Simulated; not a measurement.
Strain and field gradients in Bi2Te3

Cell: a COD entry, its atoms then relaxed with PBE in this cell.

```yaml
crystal:
  lattice:
    - [2.19300, 1.26613, 10.16567]
    - [-2.19300, 1.26613, 10.16567]
    - [0.00000, -2.53226, 10.16567]
  atoms:
    - { symbol: Bi, position: [0.39998, 0.39998, 0.39998] }
    - { symbol: Bi, position: [0.60002, 0.60002, 0.60002] }
    - { symbol: Te, position: [0.00000, 0.00000, 0.00000] }
    - { symbol: Te, position: [0.20979, 0.20979, 0.20979] }
    - { symbol: Te, position: [0.79021, 0.79021, 0.79021] }
```

Atoms are numbered from 1 in the order listed; like atoms form one site, named after its first atom.

All values are calculated (DFT, PBE, plane waves and PAW, scalar-relativistic, 420 eV cutoff, Γ-centred 12×12×12 k-points, Fermi–Dirac smearing 0.02 eV), not measured.

The cell is stretched along z (the third Cartesian axis of the run's cell), x and y held, and the ions relax again each time.

| strain along z (%) | Bi: V along z (10²¹ V/m²) | Te3: V along z (10²¹ V/m²) | Te4: V along z (10²¹ V/m²) |
| --- | --- | --- | --- |
| -3 | 2.41 | 8.23 | -0.15 |
| -2 | 2.64 | 8.85 | -0.08 |
| -1 | 2.80 | 9.41 | -0.09 |
| 0 | 2.91 | 9.92 | -0.19 |
| +1 | 2.94 | 10.35 | -0.39 |
| +2 | ? | ? | ? |

**Question.** Estimate the row at +2 % from the others.

**Answer.** Bi: 2.93; Te3: 10.72; Te4: -0.67. Worked for Bi: a straight line through the other 5 rows has a slope of 0.132 × 10²¹ V/m² per per cent of strain and gives 3.14 at +2 %, against 2.93 from the run; over all rows the step per per cent runs from 0.23 at the compressed end to -0.013 at the stretched end, so the response isn't a straight line. Worked for Te3: a straight line through the other 5 rows has a slope of 0.529 × 10²¹ V/m² per per cent of strain and gives 10.94 at +2 %, against 10.72 from the run; over all rows the step per per cent runs from 0.62 at the compressed end to 0.38 at the stretched end, so the response isn't a straight line.

Spin–orbit coupling is left out, which by the program's warning shifts gradients at and beside heavy atoms such as Bi by some per cent, and by up to a factor of two. With a gap of 0.3 eV on this mesh, the gradients can still move by some per cent as the k-mesh gets denser.

Cost: 6 timed runs behind this (inputs of 5 atoms) took 3.2 to 4.2 min of wall time each (median 3.8 min), on one thread of Intel Xeon Platinum 8259CL (Skylake/Cascade Lake). Launch command: `dft run input.yaml --threads 1 --pin off --max-ram 3072MiB --backend cpu --events-out ev --progress --plain --runs-dir out`. The hosts were shared, and the program was a development build.
